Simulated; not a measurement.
BAs in space group P6_222 (No. 180; B on 3d, As on 3c), PBEsol (plane waves, PAW), all energies at zero smearing, with the estimated change up to a 700 eV cutoff added, with one set of potentials and settings (totals compare only within such a set). Cell of 6 atoms (3 B, 3 As): -14894.848 eV.

```tsv
element	reference phase	E (eV/atom)
B	R-3m, 12 atoms in the cell	-152.6704
As	R-3m, 2 atoms in the cell	-4813.0298
```

Formation energy per atom, worked out: (-14894.848 − 3×(-152.6704) − 3×(-4813.0298))/6 = 0.375 eV/atom (36 kJ per mol of atoms), at 0 K, without zero-point energy or fitted corrections.

The start of the workflow was typed in or built on a structure type; neither database checked (COD, Materials Project) lists it. It is not the phase usual at ambient conditions (space group No. 216). The PBEsol relaxation kept the symmetry of its start; of distortions, only those at the zone centre were tested. Its formation energy is positive at this level, so the cell may be metastable or incomplete. The references are the lowest solids computed at this level, not always the standard phases.

Potentials: the earlier of the program's two PAW sets. The files were generated under PBE; for other functionals the program regenerates the frozen cores, and for LDA and PBEsol the local potential too.
